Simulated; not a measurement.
## HfO2, first-principles data

HfO$_{2}$:
```
HfO2
1.0
    5.52702     0.00000     0.00000
    0.00000     3.29377     0.00000
    0.00000     0.00000     6.45304
Hf O
4 8
Direct
  0.75318   0.25000   0.11130
  0.24682   0.75000   0.88870
  0.74682   0.75000   0.61130
  0.25318   0.25000   0.38870
  0.97639   0.75000   0.33944
  0.02361   0.25000   0.66056
  0.52361   0.25000   0.83944
  0.47639   0.75000   0.16056
  0.85965   0.75000   0.92544
  0.14035   0.25000   0.07456
  0.64035   0.25000   0.42544
  0.35965   0.75000   0.57456
```

Space group Pnma (No. 62); conventional cell a = 5.5270 Å, b = 3.2938 Å, c = 6.4530 Å, α = 90.00°, β = 90.00°, γ = 90.00°.

Method: plane-wave PAW PBEsol. Structure relaxed to zero pressure with the same functional. Other levels are named where they apply.

Cell and energy:

Volume per atom: 9.79 Å³
Density: 11.90 g/cm³
Formation energy from the elements (no fitted shifts): -3.43 eV/atom

Electronic structure:

- Band gap: 3.29 eV (direct)
- Valence-band maximum: at Γ
- Conduction-band minimum: at Γ
- Electron effective mass: 0.59, 0.68, 2.2 mₑ (principal values)
- Electron effective mass with spin–orbit coupling: 0.60, 0.68, 2.2 mₑ (principal values)
- Hole effective mass: 0.46, 1.4, 3.2 mₑ (principal values)
- Hole effective mass with spin–orbit coupling: 0.57, 0.84, 2.3 mₑ (principal values)
- HSE06 gap on the PBEsol cell: 4.92 eV
- Gap with spin–orbit coupling: 3.24 eV

Mechanics:

* **Bulk modulus (Birch–Murnaghan fit)**: 235 GPa
* **Pressure derivative B′**: 7.4
* **Elastic constants (relaxed ions, GPa)**: C11 = 479, C22 = 365, C33 = 428, C12 = 168, C13 = 196, C23 = 159, C44 = 59.1, C55 = 101, C66 = 140
* **Mechanical stability**: stable (all eigenvalues of C positive)
* **Hill bulk and shear moduli**: 255 and 105 GPa
* **Young's modulus**: 277 GPa
* **Poisson's ratio**: 0.32
* **Debye temperature from the elastic constants**: 463 K

Dielectric response:

- Electronic dielectric constant ε∞ (DFPT) = 5.83 (xx), 5.70 (yy), 5.81 (zz)
- Born charges (a third of the trace) = Hf +5.00, O -2.52 to -2.48 e

The workflow started from a Materials Project entry (that database holds measured and hypothetical structures alike); the Crystallography Open Database copy checked does not list it. It is not the phase usual at ambient conditions (space group No. 14, 29). The cell was relaxed with PBEsol under the symmetry of its start; whether a distortion lowers the energy is not shown. No spin polarisation was allowed. The references are the lowest solids computed at this level, not always the standard phases (solids in place of the gases). Scalar-relativistic: spin–orbit coupling is off unless named, which matters more the heavier the elements.

Potentials: the later of the program's two PAW sets.
